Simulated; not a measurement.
Ta₂NO₂:
```
CELL_PARAMETERS angstrom
      3.00913     0.00000     0.00000
     -1.50456     2.60598     0.00000
      0.00000     0.00000    36.00000
ATOMIC_POSITIONS crystal
  O  0.33333 0.66667 0.43141
  Ta 0.66667 0.33333 0.46180
  N  0.00000 0.00000 0.49864
  Ta 0.33333 0.66667 0.53679
  O  0.00000 0.00000 0.56859
```
The run is spin-polarised; directions of the spins, atom by atom: 0 ↑ 0 0 0 (0 stands for moments below 0.2 μB; the second Ta carries 0.18 μB, parallel to the first).
The layer is periodic in x and y and isolated along z.

Relaxed with r²SCAN+D4. Special points in fractions of this cell's reciprocal vectors: Γ (0.000, 0.000, 0.000); M (0.500, 0.000, 0.000); K (0.333, 0.333, 0.000).

Question: List the band energies nearest the Fermi level at these points for plane-wave PAW r²SCAN+D4.

Answer: In eV from the Fermi level; about four levels below and three above (degenerate sets whole), none deeper than 8.9 eV; points with the same levels are listed once.

```json
[
 {"k": "Γ ↑", "below": "-4.29 -0.55 -0.55 -0.28", "above": "0.81 1.47 1.47"},
 {"k": "M ↑", "below": "-4.74 -4.44 -2.42 -0.36", "above": "2.57 2.59 3.33"},
 {"k": "K ↑", "below": "-5.82 -5.22 -4.50 -1.24", "above": "0.37 0.94 1.04"},
 {"k": "Γ ↓", "below": "-5.74 -5.74 -4.64 -4.64 -4.17", "above": "0.10 0.21 0.21"},
 {"k": "M ↓", "below": "-5.79 -4.67 -4.32 -2.03", "above": "0.18 3.25 3.37"},
 {"k": "K ↓", "below": "-5.70 -5.15 -4.42 -0.90", "above": "1.12 1.37 1.74"}
]
```

Space group P3m1 (M2XT2 MXene (mixed sites)-type). The layer was typed in or built on a layer type; whether it exists free-standing was not checked. The cell was relaxed with r²SCAN+D4 under the symmetry of its start; whether a distortion lowers the energy is not shown. The final state is ferromagnetic. An antiparallel order in a doubled cell, tried on a coarser mesh, lost most of its moment and came out higher in energy; other orders were not tried, so this is not a proven ground state. Other orbital occupations within this spin state were not tried. No Hubbard U is applied. Scalar-relativistic: spin–orbit coupling is off unless named, which matters more the heavier the elements.

Potentials: the later of the program's two PAW sets.
